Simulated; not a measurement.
N:
```cif
data_N4
_chemical_formula_sum 'N4'
_space_group_name_H-M_alt 'P63/mmc'
_space_group_IT_number 194
_space_group_name_Hall '-P 6c 2c'
_cell_length_a 3.82971
_cell_length_b 3.82971
_cell_length_c 8.16163
_cell_angle_alpha 90.000
_cell_angle_beta 90.000
_cell_angle_gamma 120.000
loop_
_atom_site_label
_atom_site_type_symbol
_atom_site_symmetry_multiplicity
_atom_site_Wyckoff_symbol
_atom_site_fract_x
_atom_site_fract_y
_atom_site_fract_z
_atom_site_occupancy
N1 N 4 f 0.33333 0.66667 0.18301 1
```

Relaxed at zero pressure with r²SCAN in a plane-wave PAW code.

Question: The volume is lowered by 9 % and shape and atoms relax at that volume. What pressure results, and how do the axes share the change?

Answer: 0.1 GPa; a -3.0 %, b -3.0 %, c -3.4 %; the energy rises by 1 meV/atom.

Question: The gap sampled on the k-mesh is 8.16 eV before. And after?

Answer: 7.98 eV.

Question: Give the new structure.

Answer: 
Space group P6₃/mmc (No. 194); a = 3.7163 Å, b = 3.7163 Å, c = 7.8872 Å, α = 90.00°, β = 90.00°, γ = 120.00°

```tsv
atom	site	symmetry	x	y	z
N	4f	3m.	0.3333	0.6667	0.1807
```

The phase is kept; no other phase was compared at this pressure.

Space group P6_3/mmc. The first step of the workflow began from a Materials Project structure, measured or hypothetical; the Crystallography Open Database copy checked does not list it. It is not the usual solid phase (space group No. 205). Symmetry was held in the r²SCAN relaxation. At this level the phase is mechanically unstable. The substance is a gas or liquid at ambient conditions. A crystal of weakly bound molecules computed without a dispersion correction: the cell and the soft elastic constants depend strongly on that.

Potentials: the later of the program's two PAW sets.
